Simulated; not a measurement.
MoN:
Space group P-6m2 (No. 187); a = b = 2.8310 Å, c = 2.8062 Å, α = β = 90.00°, γ = 120.00°

```csv
atom,site,symmetry,x,y,z
Mo,1a,-6m2,0.0000,0.0000,0.0000
N,1f,-6m2,0.6667,0.3333,0.5000
```

Relaxed with LDA.

Task: Decompose the optical modes at the zone centre into irreducible representations, and say which are infrared and Raman allowed.

Result: Point group -6m2: Γ_opt = A2'' + E'. Infrared: A2'', E'. Raman: E'.

Task: Assign frequencies (DFPT, LDA (plane waves, PAW)).

Result: A2'' 520, E' 521 cm⁻¹.

The first step of the workflow began from a Materials Project structure, measured or hypothetical; the Crystallography Open Database copy checked does not list it. COD files the formula under space group No. 186, so this cell is another polymorph or a model. Whether it is the stable phase at ambient conditions was not checked. The cell was relaxed with LDA under the symmetry of its start; of distortions, only those at the zone centre were tested. No spin polarisation was allowed. With an odd number of electrons in the cell and no spin polarisation, the count alone makes it a metal. As this level gives no gap, phonon frequencies hold no LO–TO term and depend on the k-mesh and smearing (Fermi–Dirac, 0.1 eV here).

Potentials: the later of the program's two PAW sets.
